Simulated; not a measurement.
The relaxed structure here is a generated cell of Cd: the first start was made by placing the elements on the sites of a structure type, and the end was not matched to a known phase here, so it may be hypothetical. Known forms of Cd include space group No. 194.

One stationary structure of Cd. Method: r2SCAN (plane waves to 500 eV, PAW, scalar-relativistic).

```
CELL_PARAMETERS angstrom
     -3.53411     3.53411     3.53411
      3.53411    -3.53411     3.53411
      3.53411     3.53411    -3.53411
ATOMIC_POSITIONS crystal
  Cd 0.42072 0.42072 0.42072
  Cd 0.50000 0.00000 0.07928
  Cd 0.00000 0.07928 0.50000
  Cd 0.07928 0.50000 0.00000
  Cd 0.92072 0.92072 0.92072
  Cd 0.50000 0.00000 0.57928
  Cd 0.00000 0.57928 0.50000
  Cd 0.57928 0.50000 0.00000
```

Task: Find the space group and the Wyckoff positions (tolerance 0.01 Å).

Result: Space group I-43d (No. 220); a = 7.068 Å, b = 7.068 Å, c = 7.068 Å, α = 90.00°, β = 90.00°, γ = 90.00°

```csv
atom,site,symmetry,x,y,z
Cd,16c,.3.,0.2104,0.2104,0.2104
```

This is the AFLOW prototype A_cI16_220_c (as in Li).

Task: Give the shortest distances between elements (the closest pairs, up to four, under 3.6 Å).

Result: Cd–Cd 3.03 Å.

```json
{
 "volume_per_atom": "22.07 Å³",
 "band_gap": "no gap (metallic)",
 "Density of states at the Fermi level": "about 0.44 states/eV/atom (0.05 eV Fermi–Dirac broadening, 9×9×9 k-mesh)"
}
```

No spin polarisation in the result.

The run could not lose the symmetry of its start: the end is stationary, and may be a saddle point rather than a minimum.
